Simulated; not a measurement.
Each is relaxed and computed with an electronic-structure code at the PBE level (PAW). Which is the only one with a gap?
A. YSi, NiAs type
B. SiGe, P4/nmm (Ge on 2c, Si on 2a)
C. SiSe2, Ibam (Se on 8j, Si on 4a)
D. SiW3, Fm-3m (Si on 4a, W on 4b, W on 8c)

C, SiSe2, Ibam (Se on 8j, Si on 4a). SiSe2: gap 2.21 eV (indirect); SiGe: metal; SiW3: metal; YSi: metal. Constructed cells (a structure type filled with these elements, in neither database checked): SiGe, P4/nmm (Ge on 2c, Si on 2a); SiW3, Fm-3m (Si on 4a, W on 4b, W on 8c); YSi, NiAs type. Relaxed far from the usual cell of the phase: SiSe2, Ibam (Se on 8j, Si on 4a). Weakly bound layers, chains or molecules computed without a dispersion correction, so cells and soft constants are ill determined: SiSe2, Ibam (Se on 8j, Si on 4a). All cells were relaxed under the symmetry of their starts (and spin orders); stability against distortions was not tested throughout. Rows with no word on spin ran without spin polarisation. Spin–orbit coupling is left out wherever it is not named.

Potentials: the later of the program's two PAW sets.
